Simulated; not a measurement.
Input file for the unnamed code:

Unnamed-code input:
```yaml
crystal:
  lattice:
    - [6.4789640236, 1.9164224891, 0.0]
    - [-6.4789640236, 1.9164224891, 0.0]
    - [-2.0205359161, 0.0, 6.3411930834]
  atoms:
    - { symbol: Ta, position: [0.6025147477, 0.3974852523, 0.2049599585] }
    - { symbol: Ta, position: [0.3974852523, 0.6025147477, 0.7950400415] }
    - { symbol: Ta, position: [0.3102424266, 0.6897575734, 0.1953672668] }
    - { symbol: Ta, position: [0.6897575734, 0.3102424266, 0.8046327332] }
    - { symbol: N, position: [0.7588558862, 0.2411441138, 0.1469527423] }
    - { symbol: N, position: [0.2411441138, 0.7588558862, 0.8530472577] }
    - { symbol: N, position: [0.4456809338, 0.5543190662, 0.1374654989] }
    - { symbol: N, position: [0.5543190662, 0.4456809338, 0.8625345011] }
    - { symbol: O, position: [0.6414325644, 0.3585674356, 0.5054904152] }
    - { symbol: O, position: [0.3585674356, 0.6414325644, 0.4945095848] }
    - { symbol: O, position: [0.86410422, 0.13589578, 0.790680401] }
    - { symbol: O, position: [0.13589578, 0.86410422, 0.209319599] }
kpoints:
  mp_grid: { grid: [8, 8, 5] }
basis: { xc_grid: 2 }
hamiltonian:
  xc: lda
  pseudopotentials: { kind: paw }
scf:
  occupations: { method: gaussian, width: 0.01 }
relax:
  f_tol: 0.002
  max_steps: 60
  cell: { stress_tol: 0.015 }
output: { eigenvalues: true }
```

Output (shortened):

```
Relaxation: its limit of steps is 60 (relax.max_steps)
Pseudopotentials: kind: paw
Pseudopotential: Ta, paw, valence charge 13
Pseudopotential: N, paw, valence charge 5
Pseudopotential: O, paw, valence charge 6
Functional definition: SPW92
Crystal: 12 atoms, lattice volume = 157.470 Å³
Basis set: ecut = 420 eV, 3079 PW (Γ), exchange–correlation on 96×96×90 points (8 copies of the dense FFT grid, shifted against one another)
Bands: 60, of which v1, the nominal top of the filled ones, is band 48 counted from 1 (47 counted from 0)
Symmetry: 4 space group operations
Space group: C2/m (ITA 12), of the structure as read, at distance tolerance 5.4e-5 Å
k-points: 93 of 320
PAW frozen core: Ta, regenerated for the run's functional, and the local potential with it
PAW frozen core: N, regenerated for the run's functional, and the local potential with it
PAW frozen core: O, regenerated for the run's functional, and the local potential with it
Initial wavefunctions: pseudopotential atomic-orbital guess
Eigensolver: davidson
Functional: x = slater, c = lda
all-band conjugate gradients solve this SCF's bands
SCF 1 converged in 10 iterations: F = -42460.530859 eV  dr2 = 7.07e-8
relax step   1: F+E_penalty+E_count = -42460.53085902 eV  Δ(F+E_penalty+E_count) = +0.000e0 eV  max|allowed force component| = 5.550e-3 eV/Å  Δτ_max = 0.0000 Å  P = -0.016 GPa  Ω = 157.470 Å³  (10 SCF iters, dr2 threshold 1.00e-7 eV, accepted)
density extrapolation: transplant  |δρ|_rms = 5.626e-2 e/Å³  SAD shift = 6.572e-4 e/Å³
Crystal: 12 atoms, lattice volume = 157.460 Å³
Basis set: ecut = 420 eV, 3075 PW (Γ), exchange–correlation on 96×96×90 points (8 copies of the dense FFT grid, shifted against one another)
Initial density: handed on by an earlier stage of this run
Initial wavefunctions: those handed on with the density
SCF 2 converged in 5 iterations: F = -42460.530908 eV  dr2 = 4.07e-9
relax step   2: F+E_penalty+E_count = -42460.53090848 eV  Δ(F+E_penalty+E_count) = -4.946e-5 eV  max|allowed force component| = 1.713e-3 eV/Å  Δτ_max = 0.0004 Å  P = +0.003 GPa  Ω = 157.460 Å³  energy of the carried Pulay correction = +4.349e-5 eV  (5 SCF …
Crystal: 12 atoms, lattice volume = 157.460 Å³
Initial wavefunctions: pseudopotential atomic-orbital guess (no wavefunctions were taken with the density)
SCF 3 converged in 5 iterations: F = -42460.530865 eV  dr2 = 7.92e-12
relax step   3: F+E_penalty+E_count = -42460.53086467 eV  Δ(F+E_penalty+E_count) = +4.381e-5 eV  max|allowed force component| = 1.710e-3 eV/Å  Δτ_max = 0.0000 Å  P = +0.002 GPa  Ω = 157.460 Å³  stress off target by 5.65e-3 GPa  SCF on the basis re-selected at …
SCF converged after 5 iterations
Stability not checked: this state was not tested for a lower state beside it, because too few of the mixer's solves of this state at the end of the SCF gave a …
Free energy (F): -42460.530865 eV
Harris-Foulkes:  -42460.530865 eV  (|F-HF|=2.18e-11)
Internal energy: -42460.530865 eV  (E = F + TS)
E sigma→0 (E₀):  -42460.530865 eV
Fermi energy:    10.314485 eV
--- Per-component energies (eV) ---
  E_band       = -861.836004
  E_kinetic    = 2678.892523
  E_local      = -6810.275163  (includes V_loc(G=0)·N_el)
  E_nonlocal   = 471.051557
  E_hartree    = 2494.611178
  E_xc         = -1391.216975
  E_vxc        = -1487.841736  (∫ρ·V_xc dr)
  E_paw        = -33659.114678  (= ΣΔE_a)
  E_vpaw       = -702.896329  (= ΣTr[D̂ρ^β])
  E_aug_tail   = 0.010899  (compensation charges beyond the density's cutoff)
  E_ewald      = -6246.233679
  E_core_change = 1.743473  (= ΣΔE_core)
  E_smearing   =  0.000000  (= −TS)
  E_closure    = 0.000000  (closes the sum)
  Σ components = -42460.530865   (vs F -42460.530865, Δ=0.00e0)
--- Forces (eV/Å), atoms counted from 1 ---
  atom   1  Ta    -0.00035251     0.00000000    -0.00012821
  atom   2  Ta     0.00035251     0.00000000     0.00012821
  atom   3  Ta     0.00041750     0.00000000     0.00171006
  atom   4  Ta    -0.00041750     0.00000000    -0.00171006
  atom   5  N     -0.00082962     0.00000000    -0.00004605
  atom   6  N      0.00082962     0.00000000     0.00004605
  atom   7  N      0.00005939     0.00000000     0.00084993
  atom   8  N     -0.00005939     0.00000000    -0.00084993
  atom   9  O     -0.00062774     0.00000000     0.00046296
  atom  10  O      0.00062774     0.00000000    -0.00046296
  atom  11  O      0.00010568     0.00000000     0.00002505
  atom  12  O     -0.00010568     0.00000000    -0.00002505
  max |Σ_I F_I| component: 0.0 eV/Å
--- Stress (GPa, compression-positive) ---
        0.002415       0.000000       0.000338
        0.000000       0.005647       0.000000
        0.000338       0.000000      -0.000948
  P = ⅓ Tr σ = 0.0024 GPa (0.024 kbar)
  The stress holds the Pulay correction. Without it, at fixed plane waves, as pw.x and ABINIT print it: P = -0.7167 GPa
  The stress includes an estimate of the error left by incomplete SCF convergence (largest component  0.0000 GPa; it does not cover the PAW one-centre terms).
--- Band table (eV; the first three rows and the last of 93) ---
  k-point 0: bands = ["-58.4315", "-58.4239", "-58.0939", "-58.0819", "-25.1856", "-25.1148", "-25.0859", "-25.0743", "-25.0519", "-24.9476", "-24.8382", "-24.7142", "-24.7049", "-24.6631", "-24.6551", "-24.5655", "-8.8390", "-8.6975", "-7.7504", "-7.6085", …
  k-point 1: bands = ["-58.4315", "-58.4239", "-58.0939", "-58.0819", "-25.1773", "-25.1102", "-25.0860", "-25.0741", "-25.0454", "-24.9512", "-24.8481", "-24.7234", "-24.7052", "-24.6610", "-24.6553", "-24.5654", "-8.8189", "-8.7037", "-7.7242", "-7.6162", …
  k-point 2: bands = ["-58.4315", "-58.4239", "-58.0939", "-58.0819", "-25.1676", "-25.0981", "-25.0863", "-25.0737", "-25.0292", "-24.9554", "-24.8753", "-24.7343", "-24.7069", "-24.6575", "-24.6556", "-24.5652", "-8.7800", "-8.7207", "-7.6752", "-7.6320", …
  k-point 92: bands = ["-58.4313", "-58.4240", "-58.0940", "-58.0819", "-25.1562", "-25.0887", "-25.0721", "-25.0599", "-25.0375", "-24.9595", "-24.8791", "-24.7481", "-24.7151", "-24.6726", "-24.6551", "-24.5648", "-8.7550", "-8.7149", "-7.6767", "-7.6346", …
  band table: 60 of 60 bands, residual norms ≤ 1.0e-3 eV
--- Relaxed structure (2 steps of the walk, 2 accepted, 1 SCFs on fresh bases) ---
  F+E_penalty+E_count = -42460.53086467 eV   max|allowed force component| = 1.710e-3 eV/Å   (the final SCF, on the basis selected at the relaxed cell)
to start a new deck from the relaxed geometry:
  cell:  # Å, volume = 157.4603 Å³
    - [6.47832506388048, 1.9164143429483316, 0.00042487004374226186]
    - [-6.47832506388048, 1.9164143429483316, -0.00042487004374226186]
    - [-2.0199208140512104, 0.0, 6.34132272867811]
  atoms:
    - { symbol: Ta, position: [0.602505560532671, 0.39749443946732893, 0.2050100189019194] }
    - { symbol: Ta, position: [0.3974944394673289, 0.602505560532671, 0.7949899810980807] }
    - { symbol: Ta, position: [0.310224896046292, 0.6897751039537079, 0.1953353650607937] }
    - { symbol: Ta, position: [0.689775103953708, 0.310224896046292, 0.8046646349392064] }
    - { symbol: N, position: [0.7588390376106696, 0.24116096238933035, 0.14696864990915534] }
    - { symbol: N, position: [0.24116096238933032, 0.7588390376106695, 0.8530313500908449] }
    - { symbol: N, position: [0.4456646219588078, 0.554335378041192, 0.13740946237792673] }
    - { symbol: N, position: [0.5543353780411922, 0.44566462195880774, 0.8625905376220733] }
    - { symbol: O, position: [0.6414359324014789, 0.35856406759852105, 0.5055478013603635] }
    - { symbol: O, position: [0.358564067598521, 0.6414359324014789, 0.49445219863963663] }
    - { symbol: O, position: [0.8641095973690855, 0.1358904026309144, 0.7906341514646552] }
    - { symbol: O, position: [0.1358904026309143, 0.8641095973690855, 0.2093658485353449] }
```

Cost: around 5 core-minutes (rough) on shared cores.

The first step of the workflow began from a Materials Project structure, measured or hypothetical; the Crystallography Open Database files this formula in space group No. 12, but the cells were not matched. Its standing as an ambient phase is unchecked. The cell was relaxed with LDA under the symmetry of its start; whether a distortion lowers the energy is not shown. The run is not spin-polarised. Spin–orbit coupling is left out wherever it is not named.

Potentials: the later of the program's two PAW sets.

The unnamed code is a plane-wave DFT program.
